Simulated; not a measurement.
Consider the following.

AlPd:
```xyz
2
Lattice="3.0420 0.0000 0.0000 0.0000 3.0420 0.0000 0.0000 0.0000 3.0420" Properties=species:S:1:pos:R:3 pbc="T T T"
Pd     0.0000     0.0000     0.0000
Al     1.5210     1.5210     1.5210
```

This is the PBEsol-relaxed structure.

Task: All from the unnamed program at the PBEsol level (PAW), unless another level is named. Predict the formation energy from the elements (no fitted shifts).

Result: -0.89 eV/atom.

Task: Give the density of states at the Fermi level.

Result: 0.32 states/eV per atom (mean over ±0.08 eV).

Space group Pm-3m (CsCl type). The start of the workflow was typed in or built on a structure type; the Crystallography Open Database copy checked does not list it. Its standing as an ambient phase is unchecked. The PBEsol relaxation kept the symmetry of its start; its stability against distortions is not shown here. The run is not spin-polarised. The references are the lowest solids computed at this level, not always the standard phases. Spin–orbit coupling is left out wherever it is not named.

Potentials: the later of the program's two PAW sets.
